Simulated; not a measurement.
Input:

Input:
```yaml
crystal:
  lattice:
    - [2.2716021899, 1.3115101358, 3.9600837873]
    - [-2.2716021899, 1.3115101358, 3.9600837873]
    - [0.0, -2.6230202717, 3.9600837873]
  atoms:
    - { symbol: Bi, position: [0.237, 0.237, 0.237] }
    - { symbol: Bi, position: [0.763, 0.763, 0.763] }
kpoints:
  mp_grid: { grid: [9, 9, 9] }
basis: { xc_grid: 2 }
hamiltonian:
  xc: pbe
  pseudopotentials: { paw: { folder: ./paw }, kind: paw }
scf:
  occupations: { method: gaussian, width: 0.1 }
relax:
  f_tol: 0.02
  max_steps: 150
  cell: {}
output: { eigenvalues: true }
```

Output (shortened):

```
Pseudopotential: Bi, paw, valence charge 15
Functional definition: PBE
Crystal: 2 atoms, lattice volume = 70.788 Å³
Basis set: ecut = 420 eV, 1381 PW (Γ), exchange–correlation on 64×64×64 points (8 copies of the dense FFT grid, shifted against one another)
Bands: 19, of which v1, the nominal top of the filled ones, is band 15 counted from 1 (14 counted from 0)
Symmetry: 12 space group operations
Space group: R-3m (ITA 166), of the structure as read, at distance tolerance 4.1e-5 Å
k-points: 85 of 729
SCF iter   1: F=—  HF=-24798.462414 eV  |F-HF|=—  |Δ(HF+E_count)|=         —  Δρ=1.06e-2  dr2=6.85e-2  ethr=3.10e-3  ⟨swp⟩=6.0  Hψ=8122  notcnv=0
preconditioner: auto → Kerker (q_TF=auto, 2.365 Å⁻¹)
SCF iter   2: F=—  HF=-24798.461249 eV  |F-HF|=—  |Δ(HF+E_count)|=   1.17e-3  Δρ=7.03e-3  dr2=3.22e-2  ethr=2.28e-4  ⟨swp⟩=1.0  Hψ=2295  notcnv=0
SCF iter   3: F=—  HF=-24798.462516 eV  |F-HF|=—  |Δ(HF+E_count)|=   1.27e-3  Δρ=9.35e-4  dr2=9.17e-4  ethr=1.07e-4  ⟨swp⟩=2.1  Hψ=2903  notcnv=0
SCF iter   4: F=—  HF=-24798.462534 eV  |F-HF|=—  |Δ(HF+E_count)|=   1.85e-5  Δρ=5.04e-4  dr2=1.96e-4  ethr=3.06e-6  ⟨swp⟩=2.0  Hψ=2891  notcnv=0
SCF iter   5: F=—  HF=-24798.462490 eV  |F-HF|=—  |Δ(HF+E_count)|=   4.39e-5  Δρ=1.81e-4  dr2=3.75e-5  ethr=6.55e-7  ⟨swp⟩=2.0  Hψ=2665  notcnv=0
SCF iter   6: F=—  HF=-24798.462517 eV  |F-HF|=—  |Δ(HF+E_count)|=   2.65e-5  Δρ=3.50e-5  dr2=1.25e-6  ethr=1.25e-7  ⟨swp⟩=2.0  Hψ=2041  notcnv=0
SCF iter   7: F=—  HF=-24798.462517 eV  |F-HF|=—  |Δ(HF+E_count)|=   6.28e-7  Δρ=8.19e-6  dr2=1.04e-7  ethr=4.16e-9  ⟨swp⟩=3.0  Hψ=2897  notcnv=0
SCF iter   8: F=-24798.462517 eV  HF=-24798.462517 eV  |F-HF|=2.12e-9  |Δ(HF+E_count)|=   3.65e-8  Δρ=3.32e-6  dr2=8.07e-9  ethr=3.33e-10  ⟨swp⟩=5.0  Hψ=6253  notcnv=0
SCF 1 converged in 8 iterations: F = -24798.462517 eV  dr2 = 8.07e-9
relax step   1: F+E_penalty+E_count = -24798.46251730 eV  Δ(F+E_penalty+E_count) = +0.000e0 eV  max|allowed force component| = 1.132e-1 eV/Å  Δτ_max = 0.0000 Å  P = +1.065 GPa  Ω = 70.788 Å³  (8 SCF iters, dr2 threshold 1.00e-7 eV, accepted)
Crystal: 2 atoms, lattice volume = 73.326 Å³
Basis set: ecut = 420 eV, 1429 PW (Γ), exchange–correlation on 64×64×64 points (8 copies of the dense FFT grid, shifted against one another)
iter 1 solved again at ethr=9.81e-7 eV; its pass at ethr=3.10e-3 eV (dr2=2.94e-4 eV) is discarded
SCF iter   1: F=—  HF=-24798.472982 eV  |F-HF|=—  |Δ(HF+E_count)|=         —  Δρ=7.46e-4  dr2=3.11e-4  ethr=9.81e-7  ⟨swp⟩=2.3  Hψ=11044  notcnv=0
preconditioner: auto → Kerker (q_TF=auto, 2.351 Å⁻¹)
SCF iter   2: F=—  HF=-24798.472985 eV  |F-HF|=—  |Δ(HF+E_count)|=   2.34e-6  Δρ=4.56e-4  dr2=1.18e-4  ethr=9.81e-7  ⟨swp⟩=1.0  Hψ=1615  notcnv=0
SCF iter   3: F=—  HF=-24798.473016 eV  |F-HF|=—  |Δ(HF+E_count)|=   3.13e-5  Δρ=8.94e-5  dr2=8.94e-6  ethr=3.93e-7  ⟨swp⟩=2.1  Hψ=1937  notcnv=0
SCF iter   4: F=—  HF=-24798.473021 eV  |F-HF|=—  |Δ(HF+E_count)|=   5.56e-6  Δρ=3.39e-5  dr2=1.48e-6  ethr=2.98e-8  ⟨swp⟩=2.0  Hψ=1853  notcnv=0
SCF iter   5: F=-24798.473022 eV  HF=-24798.473022 eV  |F-HF|=4.70e-8  |Δ(HF+E_count)|=   9.87e-7  Δρ=1.09e-5  dr2=1.22e-7  ethr=6.67e-10  ⟨swp⟩=3.9  Hψ=7794  notcnv=0
SCF 2 converged in 5 iterations: F = -24798.473022 eV  dr2 = 1.22e-7
relax step   2: F+E_penalty+E_count = -24798.47302244 eV  Δ(F+E_penalty+E_count) = -1.051e-2 eV  max|allowed force component| = 5.496e-2 eV/Å  Δτ_max = 0.0242 Å  P = -0.178 GPa  Ω = 73.326 Å³  energy of the carried Pulay correction = -1.916e-4 eV  (5 SCF …
Crystal: 2 atoms, lattice volume = 73.192 Å³
Basis set: ecut = 420 eV, 1417 PW (Γ), exchange–correlation on 64×64×64 points (8 copies of the dense FFT grid, shifted against one another)
iter 1 solved again at ethr=3.49e-7 eV; its pass at ethr=3.10e-3 eV (dr2=1.05e-4 eV) is discarded
SCF iter   1: F=—  HF=-24798.474240 eV  |F-HF|=—  |Δ(HF+E_count)|=         —  Δρ=2.78e-4  dr2=5.04e-5  ethr=3.49e-7  ⟨swp⟩=3.6  Hψ=10268  notcnv=0
preconditioner: auto → Kerker (q_TF=auto, 2.351 Å⁻¹)
SCF iter   2: F=—  HF=-24798.474239 eV  |F-HF|=—  |Δ(HF+E_count)|=   1.28e-6  Δρ=1.74e-4  dr2=2.22e-5  ethr=1.68e-7  ⟨swp⟩=1.0  Hψ=1615  notcnv=0
SCF iter   3: F=—  HF=-24798.474238 eV  |F-HF|=—  |Δ(HF+E_count)|=   1.06e-6  Δρ=2.91e-5  dr2=1.37e-6  ethr=7.39e-8  ⟨swp⟩=2.5  Hψ=2725  notcnv=0
SCF iter   4: F=-24798.474238 eV  HF=-24798.474238 eV  |F-HF|=6.92e-8  |Δ(HF+E_count)|=   5.03e-8  Δρ=1.11e-5  dr2=1.37e-7  ethr=6.67e-10  ⟨swp⟩=3.0  Hψ=6547  notcnv=0
SCF 3 converged in 4 iterations: F = -24798.474238 eV  dr2 = 1.37e-7
relax step   3: F+E_penalty+E_count = -24798.47423796 eV  Δ(F+E_penalty+E_count) = -1.216e-3 eV  max|allowed force component| = 2.398e-3 eV/Å  Δτ_max = 0.0074 Å  P = +0.059 GPa  Ω = 73.192 Å³  energy of the carried Pulay correction = -1.816e-4 eV  (4 SCF …
Crystal: 2 atoms, lattice volume = 73.378 Å³
Basis set: ecut = 420 eV, 1435 PW (Γ), exchange–correlation on 64×64×64 points (8 copies of the dense FFT grid, shifted against one another)
iter 1 solved again at ethr=2.06e-7 eV; its pass at ethr=3.10e-3 eV (dr2=6.19e-5 eV) is discarded
SCF iter   1: F=—  HF=-24798.475050 eV  |F-HF|=—  |Δ(HF+E_count)|=         —  Δρ=2.81e-4  dr2=5.78e-5  ethr=2.06e-7  ⟨swp⟩=2.9  Hψ=11324  notcnv=0
preconditioner: auto → Kerker (q_TF=auto, 2.350 Å⁻¹)
SCF iter   2: F=—  HF=-24798.475049 eV  |F-HF|=—  |Δ(HF+E_count)|=   4.58e-7  Δρ=1.79e-4  dr2=2.91e-5  ethr=1.93e-7  ⟨swp⟩=1.0  Hψ=1615  notcnv=0
SCF iter   3: F=—  HF=-24798.475048 eV  |F-HF|=—  |Δ(HF+E_count)|=   9.20e-7  Δρ=3.14e-5  dr2=1.81e-6  ethr=9.71e-8  ⟨swp⟩=2.2  Hψ=1894  notcnv=0
SCF iter   4: F=-24798.475048 eV  HF=-24798.475048 eV  |F-HF|=6.34e-8  |Δ(HF+E_count)|=   1.84e-8  Δρ=9.68e-6  dr2=6.71e-8  ethr=6.47e-10  ⟨swp⟩=3.0  Hψ=6588  notcnv=0
SCF 4 converged in 4 iterations: F = -24798.475048 eV  dr2 = 6.71e-8
relax step   4: F+E_penalty+E_count = -24798.47504835 eV  Δ(F+E_penalty+E_count) = -8.104e-4 eV  max|allowed force component| = 3.224e-3 eV/Å  Δτ_max = 0.0047 Å  P = +0.095 GPa  Ω = 73.378 Å³  energy of the carried Pulay correction = -1.954e-4 eV  (4 SCF …
Crystal: 2 atoms, lattice volume = 73.602 Å³
Basis set: ecut = 420 eV, 1465 PW (Γ), exchange–correlation on 64×64×64 points (8 copies of the dense FFT grid, shifted against one another)
iter 1 solved again at ethr=5.50e-8 eV; its pass at ethr=3.10e-3 eV (dr2=1.65e-5 eV) is discarded
SCF iter   1: F=—  HF=-24798.475145 eV  |F-HF|=—  |Δ(HF+E_count)|=         —  Δρ=8.76e-5  dr2=5.43e-6  ethr=5.50e-8  ⟨swp⟩=3.0  Hψ=10506  notcnv=0
preconditioner: auto → Kerker (q_TF=auto, 2.349 Å⁻¹)
SCF iter   2: F=—  HF=-24798.475145 eV  |F-HF|=—  |Δ(HF+E_count)|=   2.10e-7  Δρ=5.42e-5  dr2=2.68e-6  ethr=1.81e-8  ⟨swp⟩=1.0  Hψ=1615  notcnv=0
SCF iter   3: F=—  HF=-24798.475145 eV  |F-HF|=—  |Δ(HF+E_count)|=   1.80e-7  Δρ=1.09e-5  dr2=2.37e-7  ethr=8.93e-9  ⟨swp⟩=2.3  Hψ=2078  notcnv=0
SCF iter   4: F=-24798.475144 eV  HF=-24798.475144 eV  |F-HF|=4.01e-9  |Δ(HF+E_count)|=   1.22e-8  Δρ=2.93e-6  dr2=7.08e-9  ethr=1.56e-10  ⟨swp⟩=3.0  Hψ=6561  notcnv=0
SCF 5 converged in 4 iterations: F = -24798.475144 eV  dr2 = 7.08e-9
relax step   5: F+E_penalty+E_count = -24798.47514449 eV  Δ(F+E_penalty+E_count) = -9.614e-5 eV  max|allowed force component| = 2.895e-3 eV/Å  Δτ_max = 0.0016 Å  P = +0.011 GPa  Ω = 73.602 Å³  energy of the carried Pulay correction = -2.120e-4 eV  (4 SCF …
Crystal: 2 atoms, lattice volume = 73.602 Å³
Basis set: ecut = 420 eV, 1465 PW (Γ), exchange–correlation on 72×72×72 points (8 copies of the dense FFT grid, shifted against one another)
iter 1 solved again at ethr=2.41e-7 eV; its pass at ethr=3.10e-3 eV (dr2=7.22e-5 eV) is discarded
SCF iter   1: F=—  HF=-24798.475039 eV  |F-HF|=—  |Δ(HF+E_count)|=         —  Δρ=1.68e-4  dr2=5.60e-7  ethr=2.41e-7  ⟨swp⟩=3.8  Hψ=13262  notcnv=0
preconditioner: auto → Kerker (q_TF=auto, 2.349 Å⁻¹)
SCF iter   2: F=—  HF=-24798.475281 eV  |F-HF|=—  |Δ(HF+E_count)|=   2.42e-4  Δρ=8.52e-5  dr2=1.40e-7  ethr=1.87e-9  ⟨swp⟩=2.4  Hψ=2452  notcnv=0
SCF iter   3: F=—  HF=-24798.475361 eV  |F-HF|=—  |Δ(HF+E_count)|=   8.06e-5  Δρ=4.34e-6  dr2=1.60e-9  ethr=4.67e-10  ⟨swp⟩=2.5  Hψ=2409  notcnv=0
SCF iter   4: F=—  HF=-24798.475361 eV  |F-HF|=—  |Δ(HF+E_count)|=   1.78e-7  Δρ=6.49e-7  dr2=3.52e-10  ethr=5.34e-12  ⟨swp⟩=2.5  Hψ=2444  notcnv=0
SCF iter   5: F=—  HF=-24798.475361 eV  |F-HF|=—  |Δ(HF+E_count)|=   2.15e-9  Δρ=1.58e-7  dr2=2.58e-11  ethr=1.17e-12  ⟨swp⟩=2.0  Hψ=2008  notcnv=0
SCF iter   6: F=-24798.475361 eV  HF=-24798.475361 eV  |F-HF|=1.46e-11  |Δ(HF+E_count)|=  3.27e-11  Δρ=3.93e-8  dr2=2.32e-12  ethr=1.00e-12  ⟨swp⟩=5.9  Hψ=6370  notcnv=0
SCF 6 converged in 6 iterations: F = -24798.475361 eV  dr2 = 2.32e-12
relax step   6: F+E_penalty+E_count = -24798.47536141 eV  Δ(F+E_penalty+E_count) = -2.169e-4 eV  max|allowed force component| = 2.920e-3 eV/Å  Δτ_max = 0.0000 Å  P = +0.012 GPa  Ω = 73.602 Å³  stress off target by 1.96e-2 GPa  SCF on the basis re-selected at …
basis re-selected at this cell: Δ(F+E_penalty+E_count) = -2.169e-4 eV, ΔP = +0.000 GPa vs the last step
the relaxation is at rest under the 12 symmetry operations that the run kept from its start: a minimum is not shown …
SCF converged after 6 iterations
Free energy (F): -24798.475361 eV
Harris-Foulkes:  -24798.475361 eV  (|F-HF|=1.46e-11)
Internal energy: -24798.473962 eV  (E = F + TS)
E sigma→0 (E₀):  -24798.474662 eV
Entropy (-TS):   -0.001399 eV (-0.700 meV/atom)
Fermi energy:    9.032525 eV
--- Per-component energies (eV) ---
  E_band       = -234.627164
  E_kinetic    = 506.893593
  E_local      = -2781.158969  (includes V_loc(G=0)·N_el)
  E_nonlocal   = 815.874236
  E_hartree    = 1036.845423
  E_xc         = -302.106020
  E_vxc        = -260.751864  (∫ρ·V_xc dr)
  E_paw        = -21326.608680  (= ΣΔE_a)
  E_vpaw       = -589.175463  (= ΣTr[D̂ρ^β])
  E_aug_tail   = 0.000409  (compensation charges beyond the density's cutoff)
  E_ewald      = -2748.213953
  E_smearing   = -0.001399  (= −TS)
  E_closure    = 0.000000  (closes the sum)
  Σ components = -24798.475361   (vs F -24798.475361, Δ=0.00e0)
  [band-id]    e_kinetic+e_local+e_nonlocal+2·e_hartree+e_vxc+e_vpaw+e_augmentation_tail = -234.627213   (vs E_band -234.627164, Δ=-4.94e-5)
--- Forces (eV/Å), atoms counted from 1 ---
  atom   1  Bi     0.00000000     0.00000000    -0.00291975
  atom   2  Bi     0.00000000     0.00000000     0.00291975
  max |Σ_I F_I| component: 9.25e-18 eV/Å
--- Stress (GPa, compression-positive) ---
        0.007803       0.000000       0.000000
        0.000000       0.007803       0.000000
        0.000000       0.000000       0.019573
  P = ⅓ Tr σ = 0.0117 GPa (0.117 kbar)
--- Band table (eV; the first three rows and the last of 85) ---
  k-point 0: bands = ["-13.7662", "-13.7662", "-13.6326", "-13.6326", "-13.6189", "-13.4718", "-13.4623", "-13.4623", "-13.3519", "-13.3519", "-3.7229", "1.4613", "7.6322", "7.9868", "7.9868", "11.5216", "11.9575", "11.9575", "14.7066"]
  k-point 1: bands = ["-13.7586", "-13.7561", "-13.6293", "-13.6266", "-13.6138", "-13.4766", "-13.4673", "-13.4654", "-13.3631", "-13.3599", "-3.6130", "1.2275", "7.6906", "7.9569", "7.9727", "11.2989", "11.4870", "11.7006", "14.3067"]
  k-point 2: bands = ["-13.7377", "-13.7270", "-13.6214", "-13.6098", "-13.5979", "-13.4927", "-13.4817", "-13.4726", "-13.3940", "-13.3816", "-3.2886", "0.6068", "7.7271", "7.9496", "8.0333", "10.3847", "10.9623", "11.1215", "14.2539"]
  k-point 84: bands = ["-13.6920", "-13.6914", "-13.6049", "-13.6014", "-13.5860", "-13.5011", "-13.4870", "-13.4851", "-13.4355", "-13.4328", "-2.5368", "-0.6935", "6.9320", "8.1631", "8.5508", "9.8099", "10.3410", "11.5110", "15.6087"]
--- Relaxed structure (5 steps of the walk, 5 accepted, 1 SCFs on fresh bases) ---
  F+E_penalty+E_count = -24798.47536141 eV   max|allowed force component| = 2.920e-3 eV/Å   (the final SCF, on the basis selected at the relaxed cell)
  cell:  # Å, volume = 73.6024 Å³
    - [2.29343057822817, 1.3241127616907524, 4.03952179839153]
    - [-2.29343057822817, 1.3241127616907524, 4.03952179839153]
    - [0.0, -2.648225523432507, 4.039521798374812]
  atoms:
    - { symbol: Bi, position: [0.23381229578099383, 0.23381229578099383, 0.23381229578099386] }
    - { symbol: Bi, position: [0.7661877042190061, 0.7661877042190061, 0.7661877042190061] }
```

Cost: very roughly 60 core-seconds on shared cores.

The PBE relaxation kept the symmetry of its start. Scalar-relativistic: spin–orbit coupling is off unless named, which matters more the heavier the elements.

Potentials: the earlier of the program's two PAW sets.

The program is a plane-wave DFT code.
